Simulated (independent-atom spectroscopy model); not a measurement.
# Electron backscattering and penetration of Rb₂LiNdBr₆

Material: Rb₂LiNdBr₆, density 3.727 g/cm³ (from a DFT-relaxed cell). Monte Carlo simulation with 6000 electron tracks, free-atom Dirac elastic cross sections and the Joy-Luo stopping power; no straggling, secondaries or channelling.

Beam tilt 60° from the normal.

```
beam (keV)  backscatter coefficient  mean exit energy / beam energy  depth holding 99 % of tracks (nm)  median deposition depth (nm)  radius holding 90 % of exits (nm)
         5                     0.52                            0.77                                260                            62                                150
        30                     0.55                            0.81                               4400                          1200                               2600
        50                     0.54                            0.81                              11000                          2900                               6200
```

Run: 2.2 s of CPU time on 1 thread of Intel(R) Xeon(R) Processor @ 2.60GHz (shared host), peak memory 0.87 GiB.
